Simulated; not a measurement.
SiRu:
```
CELL_PARAMETERS angstrom
      2.90971     0.00000     0.00000
      0.00000     2.90971     0.00000
      0.00000     0.00000     2.90971
ATOMIC_POSITIONS crystal
  Si 0.50000 0.50000 0.50000
  Ru 0.00000 0.00000 0.00000
```

Relaxed with PBEsol. Special points in fractions of this cell's reciprocal vectors: Γ (0.000, 0.000, 0.000); X (0.000, 0.500, 0.000); M (0.500, 0.500, 0.000); R (0.500, 0.500, 0.500).

List the band energies nearest the Fermi level at these points for PBEsol in a plane-wave PAW code.

In eV from the Fermi level; about four levels below and three above (degenerate sets whole), none deeper than 8.9 eV; points with the same levels are listed once.

| k | below | above |
|---|---|---|
| Γ | -5.29 -5.29 -0.97 -0.97 -0.97 | 2.58 2.58 2.58 |
| X | -4.30 -3.44 -3.44 -0.63 | 1.12 5.32 8.90 8.90 |
| M | -4.36 -4.36 -2.58 -2.58 | 0.62 3.32 4.41 |
| R | -7.25 -7.25 -7.25 -3.24 | 0.73 0.73 2.70 2.70 2.70 |

Space group Pm-3m (CsCl type). The first step of the workflow began from a Materials Project structure, measured or hypothetical; the Crystallography Open Database copy checked does not list it. Whether it is the stable phase at ambient conditions was not checked. The cell was relaxed with PBEsol under the symmetry of its start; whether a distortion lowers the energy is not shown. The run is not spin-polarised. Spin–orbit coupling is left out wherever it is not named.

Potentials: the earlier of the program's two PAW sets. The files were generated under PBE; for other functionals the program regenerates the frozen cores, and for LDA and PBEsol the local potential too.
